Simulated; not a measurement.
**Calculated with an electronic-structure code: PIr2, vacancy hop by nudged elastic band**

input.yaml:

```yaml
crystal:
  lattice:
    - [0.0, 5.6150504, 5.6150504]
    - [5.6150504, 0.0, 5.6150504]
    - [5.6150504, 5.6150504, 0.0]
  atoms:
    - { symbol: Ir, position: [0.12451624, 0.1277502, 0.1257682] }
    - { symbol: Ir, position: [0.37272418, 0.37781439, 0.37851708] }
    - { symbol: P, position: [-0.0031921, 0.00381374, -0.00123884] }
    - { symbol: Ir, position: [0.12101443, 0.12466012, 0.62754253] }
    - { symbol: Ir, position: [0.37512966, 0.37271328, 0.87203962] }
    - { symbol: P, position: [0.0007015, 0.00411713, 0.50022133] }
    - { symbol: Ir, position: [0.12449977, 0.62268516, 0.12540525] }
    - { symbol: Ir, position: [0.37251507, 0.87384348, 0.37477082] }
    - { symbol: P, position: [0.00419625, 0.50030139, -0.00296275] }
    - { symbol: Ir, position: [0.11934734, 0.62630755, 0.62599236] }
    - { symbol: Ir, position: [0.37310109, 0.87368866, 0.8718999] }
    - { symbol: P, position: [-0.0040913, 0.49677096, 0.50452328] }
    - { symbol: Ir, position: [0.62027829, 0.13037069, 0.12512436] }
    - { symbol: Ir, position: [0.87921361, 0.37636202, 0.37217618] }
    - { symbol: P, position: [0.49936234, 0.00318558, 0.0015686] }
    - { symbol: Ir, position: [0.62096307, 0.12447386, 0.62654536] }
    - { symbol: Ir, position: [0.87243276, 0.37733571, 0.87613321] }
    - { symbol: Ir, position: [0.62599253, 0.62251991, 0.12370463] }
    - { symbol: Ir, position: [0.87184416, 0.87588431, 0.37652039] }
    - { symbol: P, position: [0.50107792, 0.50127992, -0.00086198] }
    - { symbol: Ir, position: [0.62239249, 0.62011562, 0.63221923] }
    - { symbol: Ir, position: [0.8744542, 0.87272536, 0.8746505] }
    - { symbol: P, position: [0.50201082, 0.50019599, 0.5024213] }
kpoints:
  mp_grid: { grid: [2, 2, 2] }
magnetization:
  spin_polarized: false
scf:
  occupations: { method: cold, width: 0.15 }
hamiltonian:
  pseudopotentials: { kind: paw }
  xc: pbe
basis:
  ecutwfc: 420
neb:
  images: 5
  relax_end_points: true
  climbing: true
  f_tol: 0.1
  max_iterations: 40
  order_check: false
  final_atoms:
    - { symbol: Ir, position: [0.12451624, 0.1277502, 0.1257682] }
    - { symbol: Ir, position: [0.37272418, 0.37781439, 0.37851708] }
    - { symbol: P, position: [-0.0031921, 0.00381374, -0.00123884] }
    - { symbol: Ir, position: [0.12101443, 0.12466012, 0.62754253] }
    - { symbol: Ir, position: [0.37512966, 0.37271328, 0.87203962] }
    - { symbol: P, position: [0.49402957, 0.00433218, 0.50061491] }
    - { symbol: Ir, position: [0.12449977, 0.62268516, 0.12540525] }
    - { symbol: Ir, position: [0.37251507, 0.87384348, 0.37477082] }
    - { symbol: P, position: [0.00419625, 0.50030139, -0.00296275] }
    - { symbol: Ir, position: [0.11934734, 0.62630755, 0.62599236] }
    - { symbol: Ir, position: [0.37310109, 0.87368866, 0.8718999] }
    - { symbol: P, position: [-0.0040913, 0.49677096, 0.50452328] }
    - { symbol: Ir, position: [0.62027829, 0.13037069, 0.12512436] }
    - { symbol: Ir, position: [0.87921361, 0.37636202, 0.37217618] }
    - { symbol: P, position: [0.49936234, 0.00318558, 0.0015686] }
    - { symbol: Ir, position: [0.62096307, 0.12447386, 0.62654536] }
    - { symbol: Ir, position: [0.87243276, 0.37733571, 0.87613321] }
    - { symbol: Ir, position: [0.62599253, 0.62251991, 0.12370463] }
    - { symbol: Ir, position: [0.87184416, 0.87588431, 0.37652039] }
    - { symbol: P, position: [0.50107792, 0.50127992, -0.00086198] }
    - { symbol: Ir, position: [0.62239249, 0.62011562, 0.63221923] }
    - { symbol: Ir, position: [0.8744542, 0.87272536, 0.8746505] }
    - { symbol: P, position: [0.50201082, 0.50019599, 0.5024213] }
```

Run with:

```bash
dft run input.yaml --threads 4 --pin off --max-ram 8192MiB --backend cpu --events-out ev --progress --plain --runs-dir out
```

Origin of the cell: a database entry, scaled a little.

The cell is 2×2×2 cells of PIr2 with one P taken out; atom 6 (P) hops into the empty site, 3.92 Å away before the end points are relaxed. All atoms were shaken by about 0.02 Å first.

Output (shortened):

```
Warning: neb: disabling space-group detection — the band's intermediate images generally break the endpoint symmetry, so no spatial operation reduces the k-mesh or symmetrises the density, ex […]
Pseudopotentials: kind: paw
Pseudopotential: Ir, paw, valence charge 17, recommended cutoff 420 eV (normal), Ir.paw
Pseudopotential: P, paw, valence charge 5, recommended cutoff 420 eV (normal), P.paw
Functional definition: PBE
  exchange = pbe_x(kappa = kappa, mu = beta*pi^2/3)
  correlation = pbe_c(beta = beta)
parallel-image band execution: 4 concurrent image workers
NEB image 0
Crystal: 23 atoms, lattice volume = 354.072 Å³
Basis set: ecut = 420 eV, 6879 PW (Γ), exchange–correlation on 108×108×108 points (8 copies of the dense FFT grid, shifted against one another)
Bands: 185, of which v1, the nominal top of the filled ones, is band 154 counted from 1 (153 counted from 0)
[… 6 lines left out …]
Initial density: superposition of atomic densities (neutral atoms: chi_scale 0, normalization atom), corrected by the library's trained network
Functional: x = pbe(κ = 0.804, μ = 0.219515), c = pbe(β = 0.066725)
SCF iter   1: F=—  HF=-196259.497568 eV  Δρ=6.91e-3  dr2=1.10e-1  defer=3
SCF iter   2: F=—  HF=-196259.500903 eV  S|Δr|=    0.00e0  Δρ=3.82e-3  dr2=3.63e-2  defer=3
SCF iter   3: F=—  HF=-196259.500684 eV  S|Δr|=    0.00e0  Δρ=4.56e-4  dr2=1.40e-3  defer=3
[… 2 lines left out …]
SCF iter   6: F=—  HF=-196259.500247 eV  S|Δr|=    0.00e0  Δρ=1.94e-5  dr2=2.12e-6  defer=3
SCF iter   7: F=—  HF=-196259.500247 eV  S|Δr|=    0.00e0  Δρ=4.76e-6  dr2=2.00e-7  defer=3
SCF iter   8: F=-196259.500247 eV  HF=-196259.500247 eV  S|Δr|=    0.00e0  Δρ=1.44e-6  dr2=1.99e-8
NEB iter   1: max|band force component| = 1.008e2 eV/Å  barrier→ = 47.1039 eV  barrier← = 47.1040 eV  Δτ_max = 0.2000 Å  (66 SCF iters)
NEB iter   2: max|band force component| = 4.319e1 eV/Å  barrier→ = 19.6252 eV  barrier← = 19.6253 eV  Δτ_max = 0.1788 Å  (41 SCF iters)
NEB iter   3: max|band force component| = 2.087e1 eV/Å  barrier→ = 10.6838 eV  barrier← = 10.6839 eV  Δτ_max = 0.1689 Å  (38 SCF iters)
NEB iter   4: max|band force component| = 7.406e0 eV/Å  barrier→ = 7.0049 eV  barrier← = 7.0050 eV  Δτ_max = 0.1060 Å  (38 SCF iters)
NEB iter   5: max|band force component| = 2.776e0 eV/Å  barrier→ = 6.1018 eV  barrier← = 6.1019 eV  Δτ_max = 0.0411 Å  (38 SCF iters)
NEB iter   6: max|band force component| = 6.928e-1 eV/Å  barrier→ = 5.9426 eV  barrier← = 5.9427 eV  Δτ_max = 0.0165 Å  (33 SCF iters)
NEB iter   7: max|band force component| = 1.767e-1 eV/Å  barrier→ = 5.9023 eV  barrier← = 5.9024 eV  CI = image 3  Δτ_max = 0.0465 Å  (31 SCF iters)
NEB iter   8: max|band force component| = 1.914e-1 eV/Å  barrier→ = 5.8810 eV  barrier← = 5.8811 eV  CI = image 3  Δτ_max = 0.0233 Å  (31 SCF iters)
NEB iter   9: max|band force component| = 2.572e-1 eV/Å  barrier→ = 5.8726 eV  barrier← = 5.8727 eV  CI = image 3  Δτ_max = 0.0466 Å  (30 SCF iters)
NEB iter  10: max|band force component| = 3.886e-1 eV/Å  barrier→ = 5.8489 eV  barrier← = 5.8490 eV  CI = image 3  Δτ_max = 0.0931 Å  (28 SCF iters)
NEB iter  11: max|band force component| = 6.577e-1 eV/Å  barrier→ = 5.7750 eV  barrier← = 5.7751 eV  CI = image 3  Δτ_max = 0.1857 Å  (33 SCF iters)
NEB iter  12: max|band force component| = 1.230e0 eV/Å  barrier→ = 5.5106 eV  barrier← = 5.5107 eV  CI = image 3  Δτ_max = 0.1990 Å  (35 SCF iters)
NEB iter  13: max|band force component| = 1.688e0 eV/Å  barrier→ = 5.0348 eV  barrier← = 5.0349 eV  CI = image 3  Δτ_max = 0.1932 Å  (36 SCF iters)
NEB iter  14: max|band force component| = 1.642e0 eV/Å  barrier→ = 4.4313 eV  barrier← = 4.4314 eV  CI = image 3  Δτ_max = 0.1930 Å  (33 SCF iters)
NEB iter  15: max|band force component| = 1.140e0 eV/Å  barrier→ = 3.8179 eV  barrier← = 3.8180 eV  CI = image 3  Δτ_max = 0.1919 Å  (33 SCF iters)
NEB iter  16: max|band force component| = 6.223e-1 eV/Å  barrier→ = 3.2875 eV  barrier← = 3.2876 eV  CI = image 3  Δτ_max = 0.1919 Å  (34 SCF iters)
NEB iter  17: max|band force component| = 6.264e-1 eV/Å  barrier→ = 3.1705 eV  barrier← = 3.1706 eV  CI = image 2  Δτ_max = 0.1029 Å  (34 SCF iters)
NEB iter  18: max|band force component| = 2.827e-1 eV/Å  barrier→ = 3.1731 eV  barrier← = 3.1732 eV  CI = image 2  Δτ_max = 0.0865 Å  (33 SCF iters)
NEB iter  19: max|band force component| = 2.181e-1 eV/Å  barrier→ = 3.1577 eV  barrier← = 3.1578 eV  CI = image 2  Δτ_max = 0.0259 Å  (33 SCF iters)
NEB iter  20: max|band force component| = 8.649e-2 eV/Å  barrier→ = 3.1518 eV  barrier← = 3.1519 eV  CI = image 2  Δτ_max = 0.0000 Å  (31 SCF iters)
--- NEB band (7 images, 20 band iterations, 709 SCF iterations, 36 more in tests of the images' electronic states and relaxations of end points) ---
  forward barrier  = 3.151787 eV
  backward barrier = 3.151886 eV
  lagrangian_above_aufbau_ev (what the smearing adds, to first order; not taken off the barriers): saddle image -0.019405 eV, end points -0.060916 and -0.060744 eV
  climbing image's point = of an order that was not read
  energies are F+E_penalty+E_count in eV, relative to image 0
  image     s (Å)  Δ vs image 0  max|band force component| (eV/Å)
      0    0.0000      0.000000                                 —
      1    1.0152      1.361888                          8.649e-2
  *   2    2.0305      3.151787                          3.360e-2
      3    2.9146      2.905772                          4.491e-2
      4    3.7986      3.035575                          2.322e-2
      5    4.6821      1.042915                          1.160e-2
      6    5.5655     -0.000100                                 —
```

The converged band:

| image | path over all atoms (Å) | ΔF (eV) | P x | y | z (Å) |
| --- | --- | --- | --- | --- | --- |
| 0 | 0.00 | 0.000 | 2.81 | 2.80 | 0.00 |
| 1 | 1.02 | 1.362 | 2.81 | 3.08 | 0.76 |
| 2 | 2.03 | 3.152 | 2.81 | 3.13 | 1.73 |
| 3 | 2.91 | 2.906 | 2.81 | 3.28 | 2.41 |
| 4 | 3.80 | 3.036 | 2.81 | 4.10 | 2.53 |
| 5 | 4.68 | 1.043 | 2.81 | 4.95 | 2.56 |
| 6 | 5.57 | 0.000 | 2.81 | 5.61 | 2.80 |

Highest image (2), forces in eV/Å:

```xyz
23
Lattice="0.000 5.615 5.615 5.615 0.000 5.615 5.615 5.615 0.000" Properties=species:S:1:pos:R:3:forces:R:3 pbc="T T T" image=2
Ir    1.366    1.422    1.430    0.022    0.016   -0.006
Ir    4.171    4.115    4.101   -0.017    0.021    0.010
P     0.180    0.029   -0.278    0.000   -0.038    0.009
Ir    4.437    4.519    1.348    0.020   -0.001    0.001
Ir    6.993    6.994    4.208   -0.002    0.020    0.027
P     2.812    3.130    1.731    0.002   -0.019   -0.006
Ir    4.248    1.379    4.207    0.001    0.021    0.026
Ir    6.806    4.523    6.961   -0.021    0.003    0.001
P     2.813   -0.053    2.838    0.001   -0.019   -0.008
Ir    7.033    4.211    4.209    0.000   -0.017   -0.008
Ir    9.817    7.046    7.021   -0.013    0.025   -0.005
P     5.765    2.792    2.841    0.009   -0.018    0.007
Ir    1.455    4.114    4.097    0.019    0.021    0.011
Ir    4.259    7.037    7.044   -0.022    0.012   -0.007
P    -0.140    2.790    2.841   -0.010   -0.019    0.007
Ir    4.030    7.043    4.173    0.008    0.001    0.008
Ir    7.060    9.854    6.965   -0.010   -0.002   -0.021
Ir    4.183    4.239    6.967    0.010   -0.004   -0.023
Ir    7.209    7.044    9.791   -0.010   -0.002    0.005
P     2.813    2.770    5.622    0.000    0.027   -0.026
Ir    7.038    7.048    7.022    0.015    0.029   -0.004
Ir    9.823    9.826    9.824   -0.003   -0.019   -0.006
P     5.445    5.645    5.337    0.000   -0.039    0.008
```

Barrier of this path: 3.15 eV forwards, 3.15 eV backwards, after 20 band iterations.

Caveats: no moments, though an odd count or open d shells may carry them; no spin-orbit coupling, though heavy elements are present; the k mesh is coarse if the cell is a metal; a small cell with a neutral vacancy and no spin, whose shape can make like sites unlike; the cell is held at a rescaled volume, and strain moves barriers; the hop was drawn among near neighbours and need not be the easiest path; few images and a loose tolerance, and neither the top nor the ends were tested for their order; the path has more than one hump.

Time: 37 min on 4 threads of Arm Neoverse N1, on a shared host, peak memory 3 GiB, from the program's own first density.
